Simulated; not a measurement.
Bi₂Se₃:
```yaml
crystal:
  lattice:
    - [2.09485, 1.20946, 10.45079]
    - [-2.09485, 1.20946, 10.45079]
    - [0.00000, -2.41892, 10.45079]
  atoms:
    - { symbol: Bi, position: [0.39555, 0.39555, 0.39555] }
    - { symbol: Bi, position: [0.60445, 0.60445, 0.60445] }
    - { symbol: Se, position: [0.00000, 0.00000, 0.00000] }
    - { symbol: Se, position: [0.22127, 0.22127, 0.22127] }
    - { symbol: Se, position: [0.77873, 0.77873, 0.77873] }
```

Relaxed with PBE. Special points in fractions of this cell's reciprocal vectors: Γ (0.000, 0.000, 0.000); T (0.500, 0.500, 0.500); H2 (0.824, 0.176, 0.500); H0 (0.500, -0.176, 0.176); L (0.500, 0.000, 0.000); S0 (0.338, -0.338, 0.000); S2 (0.662, 0.000, 0.338); F (0.500, 0.000, 0.500).

**Question.** List the band energies nearest the valence-band maximum at these points for DFT-PBE with PAW potentials.

**Answer.** In eV from the valence-band maximum; about four levels below and three above (degenerate sets whole), none deeper than 8.9 eV; points with the same levels are listed once.

```tsv
k	below	above
Γ	-1.18 -1.18 -0.73 -0.73 -0.02	0.69 1.98 1.98
T	-0.90 -0.77 -0.77 -0.28	0.83 2.05 2.05
H2	-2.20 -1.29 -0.53 -0.38	2.19 2.83 3.03
L	-2.04 -1.23 -0.82 -0.44	1.43 2.61 3.14
S0	-2.28 -1.30 -0.54 -0.39	2.20 2.93 2.96
F	-1.60 -1.06 -0.92 -0.76	1.71 2.53 2.82
```

Space group R-3m. Symmetry was held in the PBE relaxation. The volume moved by 16 % from the start of the relaxation. A crystal of weakly bound layers computed without a dispersion correction: the cell and the soft elastic constants depend strongly on that. Scalar-relativistic: spin–orbit coupling is off unless named, which matters more the heavier the elements.

Potentials: the later of the program's two PAW sets.
